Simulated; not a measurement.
Ti$_{3}$C$_{2}$S$_{2}$:
```yaml
crystal:
  lattice:
    - [3.14853, 0.00000, 0.00000]
    - [-1.57427, 2.72671, 0.00000]
    - [0.00000, 0.00000, 42.00000]
  atoms:
    - { symbol: S, position: [0.00000, 0.00000, 0.40417] }
    - { symbol: Ti, position: [0.33333, 0.66667, 0.44170] }
    - { symbol: C, position: [0.66667, 0.33333, 0.47015] }
    - { symbol: Ti, position: [0.00000, 0.00000, 0.50000] }
    - { symbol: C, position: [0.33333, 0.66667, 0.52985] }
    - { symbol: Ti, position: [0.66667, 0.33333, 0.55830] }
    - { symbol: S, position: [0.00000, 0.00000, 0.59583] }
```
The layer is periodic in x and y and isolated along z.

Relaxed with PBE.

Question: All from PBE in a plane-wave PAW code, unless another level is named. Give the electronic character.

Answer: metallic.

Question: What about the work function?

Answer: 6.24 eV.

Space group P-3m1 (M3X2T2 MXene-type). The layer was typed in or built on a layer type; whether it exists free-standing was not checked. The cell was relaxed with PBE under the symmetry of its start; its stability against distortions is not shown here. No spin polarisation was allowed.

Potentials: the later of the program's two PAW sets.
